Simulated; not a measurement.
CdIn2S4:
Space group Fd-3m, origin choice 1 (No. 227); a = b = c = 10.7450 Å, α = β = γ = 90.00°

```csv
atom,site,symmetry,x,y,z
Cd,8a,-43m,0.0000,0.0000,0.0000
In,16d,.-3m,0.6250,0.6250,0.6250
S,32e,.3m,0.3840,0.3840,0.3840
```
(The calculation used a cell of 14 atoms; values per cell refer to that cell.)

This is the LDA-relaxed structure.

### Question
All from LDA in a plane-wave PAW code, unless another level is named. Predict the bulk modulus (Birch–Murnaghan fit).

### Answer
78.6 GPa.

### Question
And the elastic constants (relaxed ions, GPa)?

### Answer
C11 = 95.9, C12 = 70.1, C44 = 38.1.

Symmetry was held in the LDA relaxation.

Potentials: the later of the program's two PAW sets.
